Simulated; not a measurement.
Starting cell, HgS (cinnabar type, space group P3_221):

```
CELL_PARAMETERS angstrom
      4.46674     0.00000     0.00000
     -2.23337     3.86831     0.00000
      0.00000     0.00000     9.75908
ATOMIC_POSITIONS crystal
  Hg 0.76948 0.00000 0.66667
  Hg 0.00000 0.76948 0.33333
  Hg 0.23052 0.23052 0.00000
  S  0.44666 0.00000 0.16667
  S  0.00000 0.44666 0.83333
  S  0.55334 0.55334 0.50000
```

Two-dimensional scan of atom 4 (S, nearest neighbour Hg at 2.373 Å; its periodic images, 4.5 Å or more away, move with it): u runs along (1.000, 0.000, 0.000), v along (0.000, 0.000, 1.000) (Cartesian). Cell and other atoms are fixed.

Computed with PBE (plane waves to 420 eV, PAW, scalar-relativistic). k mesh 7×7×3 (Γ-centred), Fermi-Dirac smearing 0.05 eV. The energy includes the smearing's −TS. Points where atoms come too close for the PAW data are left out (x in tables, blank in figures). Fu and Fv are the components of the force on the atom. HgS was relaxed with its symmetry unable to fall. Spin-orbit coupling is left out, though Hg is heavy. The PAW data are the program's earlier set. The relaxed volume of HgS is well above the measured one; the method has no dispersion term. The zero of ΔE is the undisplaced structure. Axes are in Å.

ΔE (meV/cell), with u across and v down:

```tsv
v \ u	-0.590	-0.295	0.000	0.295	0.590
-0.590	x	4243	1693	1071	1357
-0.295	3734	1349	417	499	1054
0.000	1895	438	0	307	952
0.295	3734	1349	417	499	1054
0.590	x	4243	1693	1071	1357
```

Fu (eV/Å), with u across and v down:

```
v \ u   -0.590  -0.295  0.000  0.295  0.590
------  ------  ------  -----  -----  -----
-0.590       x   13.29   4.70   0.11  -1.70
-0.295   10.63    5.47   1.12  -1.36  -2.17
0.000     6.63    3.15   0.00  -1.84  -2.33
0.295    10.63    5.47   1.12  -1.36  -2.17
0.590        x   13.29   4.70   0.11  -1.70
```

Key numbers:

Lowest place on the grid: u = 0.000 Å, v = 0.000 Å (0 meV/cell).

(For displaced atoms, the force is minus the slope of the energy, and its curvature is a force constant, which sets phonon frequencies.)
